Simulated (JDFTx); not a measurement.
AlAu2(101) slab cut from bulk AlAu2 (space group I4/mmm, indices of the conventional cell, lattice of the Materials Project entry mp-1018179, not re-optimised): 7 atoms in 7 planes, a 1x1 cell of 15.73 Å² (|a| = 3.343, |b| = 4.994 Å), 6.0 Å between the outermost planes, Al outermost, slab composition Al3Au4, cell height 22.3 Å, 8×8×1 k mesh, Fermi smearing 0.01 Ha, no spin polarisation. Whether this polymorph is the ambient one wasn't checked.

Profiles through the double layer of this slab, charged, in linear PCM (GLSSA13), water, 1 M NaF; PBE, GBRV ultrasoft potentials, plane waves to 20/100 Ha, a modified build of JDFTx. z is the height above the outermost atoms, φ the plane-averaged electrostatic potential energy of an electron (zero in the bulk liquid), ρ_b the bound charge of solvent and ions, s the cavity shape function (0 in the solid, 1 in the liquid).

```json
[
 {"z (Å)": "0.96", "n (e/Å³)": "0.0485", "s": "0.00", "φ (eV)": "-1.991", "ρ_b (10⁻³ e/Å³)": "-1.48"},
 {"z (Å)": "1.42", "n (e/Å³)": "0.0172", "s": "0.02", "φ (eV)": "-0.850", "ρ_b (10⁻³ e/Å³)": "-9.61"},
 {"z (Å)": "1.89", "n (e/Å³)": "0.0048", "s": "0.25", "φ (eV)": "-0.131", "ρ_b (10⁻³ e/Å³)": "-11.12"},
 {"z (Å)": "2.35", "n (e/Å³)": "0.0014", "s": "0.80", "φ (eV)": "-0.066", "ρ_b (10⁻³ e/Å³)": "-0.06"},
 {"z (Å)": "2.81", "n (e/Å³)": "0.0004", "s": "1.00", "φ (eV)": "-0.056", "ρ_b (10⁻³ e/Å³)": "0.43"},
 {"z (Å)": "3.28", "n (e/Å³)": "0.0001", "s": "1.00", "φ (eV)": "-0.048", "ρ_b (10⁻³ e/Å³)": "0.12"},
 {"z (Å)": "3.74", "n (e/Å³)": "0.0000", "s": "1.00", "φ (eV)": "-0.041", "ρ_b (10⁻³ e/Å³)": "0.02"},
 {"z (Å)": "4.21", "n (e/Å³)": "0.0000", "s": "1.00", "φ (eV)": "-0.035", "ρ_b (10⁻³ e/Å³)": "-0.01"},
 {"z (Å)": "4.67", "n (e/Å³)": "0.0000", "s": "1.00", "φ (eV)": "-0.030", "ρ_b (10⁻³ e/Å³)": "-0.01"},
 {"z (Å)": "5.14", "n (e/Å³)": "0.0000", "s": "1.00", "φ (eV)": "-0.026", "ρ_b (10⁻³ e/Å³)": "-0.01"},
 {"z (Å)": "5.60", "n (e/Å³)": "0.0000", "s": "1.00", "φ (eV)": "-0.022", "ρ_b (10⁻³ e/Å³)": "-0.01"},
 {"z (Å)": "6.07", "n (e/Å³)": "0.0000", "s": "1.00", "φ (eV)": "-0.019", "ρ_b (10⁻³ e/Å³)": "-0.01"},
 {"z (Å)": "6.53", "n (e/Å³)": "0.0000", "s": "1.00", "φ (eV)": "-0.016", "ρ_b (10⁻³ e/Å³)": "-0.01"},
 {"z (Å)": "7.00", "n (e/Å³)": "0.0000", "s": "1.00", "φ (eV)": "-0.014", "ρ_b (10⁻³ e/Å³)": "-0.01"},
 {"z (Å)": "7.46", "n (e/Å³)": "0.0000", "s": "1.00", "φ (eV)": "-0.012", "ρ_b (10⁻³ e/Å³)": "-0.01"},
 {"z (Å)": "7.92", "n (e/Å³)": "0.0000", "s": "1.00", "φ (eV)": "-0.010", "ρ_b (10⁻³ e/Å³)": "-0.01"}
]
```

Problem. Is the electrode positively or negatively charged, and roughly by how much?

Solution. Positively: σ = 16.3 μC/cm² per face. The liquid's bound charge is of the opposite sign overall, and far from the surface φ decays with the screening length (3.0 Å).
